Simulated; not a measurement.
GaAs in space group P4_2/mmc (No. 131; Ga on 2c, As on 2e) at seven volumes, r²SCAN (plane waves, PAW), shape and atoms relaxed at each. One row is withheld.

| V (Å³/atom) | P (GPa) |
|---|---|
| 21.471 | ? |
| 22.179 | 3.47 |
| 22.887 | 1.54 |
| 23.595 | 0.00 |
| 24.303 | -1.07 |
| 25.011 | -2.17 |
| 25.718 | -2.91 |

Fit the shown pressures and predict the withheld one.

P = (3/2)B₀(x^(7/2) − x^(5/2))[1 + (3/4)(B′ − 4)(x − 1)] with x = (V₀/V)^(2/3). Least squares on the six rows gives V₀ = 23.621 Å³/atom, B₀ = 44.9 GPa, B′ = 6.37. At V = 21.471, x = 1.0657 and P = 5.79 GPa. The run itself gave 5.37 GPa.

A made-up cell: these elements were put on the sites of a structure type; neither database checked (COD, Materials Project) lists it. It is not the phase usual at ambient conditions (space group No. 216). The cell was relaxed with r²SCAN under the symmetry of its start; whether a distortion lowers the energy is not shown.

Potentials: the later of the program's two PAW sets.
